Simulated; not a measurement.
BeS (zinc blende, F-43m) at seven volumes, the unnamed program at the PBEsol level (PAW), scaled uniformly. One row is withheld.

```json
[
 {"V (Å³/atom)": "12.877", "P (GPa)": "10.95", "gap on the k-mesh (eV)": "2.67"},
 {"V (Å³/atom)": "13.302", "P (GPa)": "6.77", "gap on the k-mesh (eV)": "2.76"},
 {"V (Å³/atom)": "13.726", "P (GPa)": "?", "gap on the k-mesh (eV)": "?"},
 {"V (Å³/atom)": "14.151", "P (GPa)": "0.01", "gap on the k-mesh (eV)": "2.91"},
 {"V (Å³/atom)": "14.575", "P (GPa)": "-2.71", "gap on the k-mesh (eV)": "2.97"},
 {"V (Å³/atom)": "15.000", "P (GPa)": "-5.07", "gap on the k-mesh (eV)": "3.03"},
 {"V (Å³/atom)": "15.424", "P (GPa)": "-7.11", "gap on the k-mesh (eV)": "3.09"}
]
```

Fit the shown pressures and predict the withheld one.

Third-order Birch–Murnaghan: P = (3/2)B₀(x^(7/2) − x^(5/2))[1 + (3/4)(B′ − 4)(x − 1)] with x = (V₀/V)^(2/3). Least squares on the six rows gives V₀ = 14.152 Å³/atom, B₀ = 97.18 GPa, B′ = 3.75. At V = 13.726, x = 1.0206 and P = 3.15 GPa. The run itself gave 3.14 GPa.

Do the same for the gap.

A parabola in y = ln(V/V₀) gives E_g = 2.91 + (2.3)y + (-2)y² eV; at y = -0.0306 that is 2.84 eV. The run gave 2.84 eV.

Symmetry was held in the PBEsol relaxation.

Potentials: the earlier of the program's two PAW sets. The files were generated under PBE; for other functionals the program regenerates the frozen cores, and for LDA and PBEsol the local potential too.
